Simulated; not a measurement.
Relaxed-ion elastic tensor of RuC (CsCl type, Pm-3m) in GPa (Voigt order), PBEsol in a plane-wave PAW code; density 10.28 g/cm³, 9.13 Å³ per atom.

```tsv
	1	2	3	4	5	6
1	875	132	132	0.0	0.0	0.0
2	132	875	132	0.0	0.0	0.0
3	132	132	875	0.0	0.0	0.0
4	0.0	0.0	0.0	-31.2	0.0	0.0
5	0.0	0.0	0.0	0.0	-31.2	0.0
6	0.0	0.0	0.0	0.0	0.0	-31.2
```

Is the crystal mechanically stable?

No: the smallest eigenvalue of C is -31.2 GPa.

A made-up cell: these elements were put on the sites of a structure type; neither database checked (COD, Materials Project) lists it. Whether it is the stable phase at ambient conditions was not checked. The PBEsol relaxation kept the symmetry of its start. At this level the phase is dynamically unstable (imaginary phonons). The run is not spin-polarised. As this level gives no gap, shear constants depend on the k-mesh and smearing (Fermi–Dirac, 0.1 eV here).

Potentials: the earlier of the program's two PAW sets. The files were generated under PBE; for other functionals the program regenerates the frozen cores, and for LDA and PBEsol the local potential too.
